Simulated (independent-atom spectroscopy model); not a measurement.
# X-ray reflectivity of In / SiO₂

Model calculation of the specular X-ray reflectivity by Parratt recursion with Névot-Croce roughness and Henke factors; no beam divergence or background; θ is the grazing angle of incidence, not 2θ. Photon energy 10000 eV; layers from the top.

```csv
layer,density (g/cm³),thickness (nm),roughness of its top (nm)
In,6.99,5.61,0.73
SiO₂,2.2,substrate,0.71
```

```
θ (°)  log₁₀ R
  0.1    -0.03
 0.15    -0.05
  0.2    -0.25
 0.25    -0.46
  0.3    -0.67
 0.35    -0.91
  0.4    -1.18
 0.45    -1.48
  0.5    -1.82
 0.55    -2.22
  0.6    -2.71
 0.65    -3.34
  0.7    -3.90
 0.75    -3.68
  0.8    -3.45
 0.85    -3.37
  0.9    -3.38
 0.95    -3.46
    1    -3.60
 1.05    -3.79
  1.1    -4.05
 1.15    -4.37
  1.2    -4.80
 1.25    -5.39
  1.3    -5.99
 1.35    -5.75
  1.4    -5.47
 1.45    -5.36
  1.5    -5.35
 1.55    -5.42
  1.6    -5.54
 1.65    -5.73
  1.7    -5.97
 1.75    -6.28
  1.8    -6.68
 1.85    -7.22
  1.9    -8.02
 1.95    -8.21
    2    -7.77
 2.05    -7.59
  2.1    -7.55
 2.15    -7.61
  2.2    -7.73
 2.25    -7.91
  2.3    -8.15
 2.35    -8.45
  2.4    -8.83
```

The reflectivity stays below one half from 0.25° on. Away from its ends the grid shows 3 minima deeper than 0.02 in log₁₀ R, and log₁₀ R is -8.8 at 2.4°.
